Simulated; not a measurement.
Here is the system:

CeMg:
```cif
data_CeMg
_chemical_formula_sum 'Mg1 Ce1'
_space_group_name_H-M_alt 'P 1'
_space_group_IT_number 1
_cell_length_a 3.77287
_cell_length_b 3.77287
_cell_length_c 3.77287
_cell_angle_alpha 90.000
_cell_angle_beta 90.000
_cell_angle_gamma 90.000
loop_
_space_group_symop_operation_xyz
  'x, y, z'
loop_
_atom_site_label
_atom_site_type_symbol
_atom_site_fract_x
_atom_site_fract_y
_atom_site_fract_z
_atom_site_occupancy
Mg1 Mg 0.00000 0.00000 0.00000 1
Ce1 Ce 0.50000 0.50000 0.50000 1
```
Starting moments (μB, in the order of the atoms Mg Ce): 0.0 -0.5.

This is the PBEsol-relaxed structure.

**Question.** All from DFT-PBEsol with PAW potentials, unless another level is named. Estimate the density of states at the Fermi level.

**Answer.** 2.6 states/eV per atom (mean over ±0.08 eV).

**Question.** Predict the formation energy from the elements (no fitted shifts).

**Answer.** 0.19 eV/atom.

Space group Pm-3m (CsCl type). The workflow started from an entry of the Crystallography Open Database (COD). Its standing as an ambient phase is unchecked. The PBEsol relaxation kept the symmetry of its start; whether a distortion lowers the energy is not shown. The final state is ferromagnetic, the only order run, not a proven ground state. The cell computed holds one magnetic atom, so no antiferromagnetic order was within reach. Its formation energy is positive at this level, so the cell may be metastable or incomplete. The 4f shell is in the valence, and the state reached may lie above the lowest one. The program gave a warning on the electronic state, which may not be the lowest. No Hubbard U is applied. The references are the lowest solids computed at this level, not always the standard phases. Spin–orbit coupling is left out wherever it is not named.

Potentials: the later of the program's two PAW sets.
